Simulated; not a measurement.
MgSe (wurtzite), relaxed and computed with several functionals (plane waves, PAW).

| functional | a (Å) | c (Å) | V (Å³/atom) | gap (eV) | B₀ by P(V) fit (GPa) |
|---|---|---|---|---|---|
| PBEsol | 4.220 | 6.782 | 26.15 | 2.52 | 47.4 |
| r²SCAN | 4.223 | 6.815 | 26.31 | 3.35 | 49.5 |
| HSE06 | 4.229 | 6.813 | 26.38 | 3.62 | 48.8 |

Standing as an ambient phase not checked: MgSe, wurtzite. All cells were relaxed under the symmetry of their starts (and spin orders); stability against distortions was not tested throughout. Scalar-relativistic: spin–orbit coupling is off unless named, which matters more the heavier the elements.

Potentials: the earlier of the program's two PAW sets. The files were generated under PBE; for other functionals the program regenerates the frozen cores, and for LDA and PBEsol the local potential too.

The program is a plane-wave DFT code.
